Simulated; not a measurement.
The relaxed structure here is a generated cell of YCl: the first start was made by placing the elements on the sites of a structure type, and the end was not matched to a known phase here, so it may be hypothetical.

The end point of a relaxation of YCl. Space group P4/nmm (No. 129), AFLOW prototype AB_tP4_129_c_c (B11, as in TiCu). All values below come from PBEsol (plane waves to 420 eV, PAW, scalar-relativistic).

```cif
data_Cl2Y2
_chemical_formula_sum 'Cl2 Y2'
_space_group_name_H-M_alt 'P4/nmm :1'
_space_group_IT_number 129
_space_group_name_Hall 'P 4ab 2ab -1ab'
_cell_length_a 3.72041
_cell_length_b 3.72041
_cell_length_c 6.57889
_cell_angle_alpha 90.000
_cell_angle_beta 90.000
_cell_angle_gamma 90.000
loop_
_space_group_symop_operation_xyz
  'x, y, z'
  '-y+1/2, x+1/2, z'
  '-x, -y, z'
  'y+1/2, -x+1/2, z'
  'x+1/2, -y+1/2, -z'
  '-y, -x, -z'
  '-x+1/2, y+1/2, -z'
  'y, x, -z'
  '-x+1/2, -y+1/2, -z'
  'y, -x, -z'
  'x+1/2, y+1/2, -z'
  '-y, x, -z'
  '-x, y, z'
  'y+1/2, x+1/2, z'
  'x, -y, z'
  '-y+1/2, -x+1/2, z'
loop_
_atom_site_label
_atom_site_type_symbol
_atom_site_symmetry_multiplicity
_atom_site_Wyckoff_symbol
_atom_site_fract_x
_atom_site_fract_y
_atom_site_fract_z
_atom_site_occupancy
Cl1 Cl 2 c 0.00000 0.50000 0.35613 1
Y1 Y 2 c 0.50000 0.00000 0.18641 1
```

| Property | Value |
|---|---|
| Volume per atom | 22.77 Å³ |
| Density | 4.54 g/cm³ |
| Band gap | zero (metallic) |
| Density of states at the Fermi level | about 0.32 states/eV/atom (0.05 eV Fermi–Dirac broadening, 13×13×7 k-mesh) |
| Shortest distances | Cl–Y 2.86 Å; Cl–Cl 3.24 Å; Y–Y 3.60 Å |
| k-mesh | 13×13×7 |

Band energies at high-symmetry points (eV from the Fermi level; labels of this space group; no spin-orbit coupling), from −5 eV up to 1.2 eV:

```json
[
 {"point": "Γ", "energies": "-1.61 -1.39 0.03 0.52"},
 {"point": "X", "energies": "-0.76 -0.76 0.98 0.98"},
 {"point": "M", "energies": "-0.11 -0.11 0.61 0.61"},
 {"point": "Z", "energies": "-1.07 -0.51 -0.37"},
 {"point": "R", "energies": "-0.42 -0.42"},
 {"point": "A", "energies": "-0.08 -0.08"}
]
```

No spin polarisation in the result. The d or f electrons are treated with no Hubbard U.

The run could not lose the symmetry of its start; a randomly shaken copy of 8 atoms returns to this structure.
